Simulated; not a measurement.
Given:

LaN:
```cif
data_La4N4
_chemical_formula_sum 'La4 N4'
_space_group_name_H-M_alt 'Pnma'
_space_group_IT_number 62
_space_group_name_Hall '-P 2ac 2n'
_cell_length_a 10.60544
_cell_length_b 3.75549
_cell_length_c 3.75394
_cell_angle_alpha 90.000
_cell_angle_beta 90.000
_cell_angle_gamma 90.000
loop_
_atom_site_label
_atom_site_type_symbol
_atom_site_symmetry_multiplicity
_atom_site_Wyckoff_symbol
_atom_site_fract_x
_atom_site_fract_y
_atom_site_fract_z
_atom_site_occupancy
La1 La 4 c 0.12458 0.25000 0.25851 1
N1 N 4 c 0.37684 0.25000 0.23035 1
```

This is the r²SCAN-relaxed structure.

**Question.** All from plane-wave PAW r²SCAN, unless another level is named. Estimate the Bader charges.

**Answer.** La +1.81, N -1.81 e.

The start of the workflow was typed in or built on a structure type; neither database checked (COD, Materials Project) lists it. COD files the formula under space group No. 225, so this cell is another polymorph or a model. Whether it is the stable phase at ambient conditions was not checked. Symmetry was held in the r²SCAN relaxation; whether a distortion lowers the energy is not shown. Spin–orbit coupling is left out wherever it is not named.

Potentials: the later of the program's two PAW sets.
